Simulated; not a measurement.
Gd:
```yaml
crystal:
  lattice:
    - [3.62807, 0.00000, 0.00000]
    - [-1.81404, 3.14200, 0.00000]
    - [0.00000, 0.00000, 5.88484]
  atoms:
    - { symbol: Gd, position: [0.33333, 0.66667, 0.75000], spin: 7.9 }
    - { symbol: Gd, position: [0.66667, 0.33333, 0.25000], spin: 7.9 }
```

Relaxed with r²SCAN+D4. Special points in fractions of this cell's reciprocal vectors: Γ (0.000, 0.000, 0.000); M (0.500, 0.000, 0.000); K (0.333, 0.333, 0.000); A (0.000, 0.000, 0.500); L (0.500, 0.000, 0.500); H (0.333, 0.333, 0.500).

Task: List the band energies nearest the Fermi level at these points for DFT-r²SCAN+D4 with PAW potentials.

Result: In eV from the Fermi level; about four levels below and three above (degenerate sets whole), none deeper than 8.9 eV; points with the same levels are listed once.

| k | below | above |
|---|---|---|
| Γ ↑ | -5.67 -5.67 -5.60 -3.02 | 0.43 1.15 1.16 1.16 |
| M ↑ | -2.77 -2.11 -1.61 -0.47 | 0.60 0.99 1.57 |
| K ↑ | -1.70 -1.70 -1.36 -0.54 | 0.30 0.30 2.11 |
| A ↑ | -5.67 -5.67 -4.15 -4.15 | 0.00 0.00 1.10 1.10 1.10 1.10 |
| L ↑ | -2.52 -2.52 -1.02 -1.02 | 1.15 1.15 2.45 2.45 |
| H ↑ | -0.69 -0.69 -0.59 -0.59 | 2.38 2.38 4.36 4.36 |
| Γ ↓ | -4.10 -1.11 | 1.17 1.20 1.28 |
| M ↓ | -1.04 -0.72 -0.60 | 1.16 1.26 1.34 |
| K ↓ | -0.77 -0.20 | 0.86 0.86 1.23 1.23 |
| A ↓ | -2.57 -2.57 | 1.04 1.04 1.31 1.31 |
| L ↓ | -1.39 -1.39 | 0.81 0.81 1.27 1.27 |
| H ↓ | -0.31 -0.31 | 0.25 0.25 1.33 1.33 |

Space group P6_3/mmc (hcp (Mg type)). The cell was relaxed with r²SCAN+D4 under the symmetry of its start. The final state is ferromagnetic, chosen from 2 collinear starts compared on coarse meshes (ties went to the first, and starts can fall back to one state), not a proven ground state. Textbook magnetic order: ferromagnetic. Caveat: open 4f shells can settle in a state that is not the lowest. Other orbital occupations within this spin state were not tried. No Hubbard U is applied. The pairwise dispersion correction was not fitted to metals. Spin–orbit coupling is left out wherever it is not named.

Potentials: the later of the program's two PAW sets.
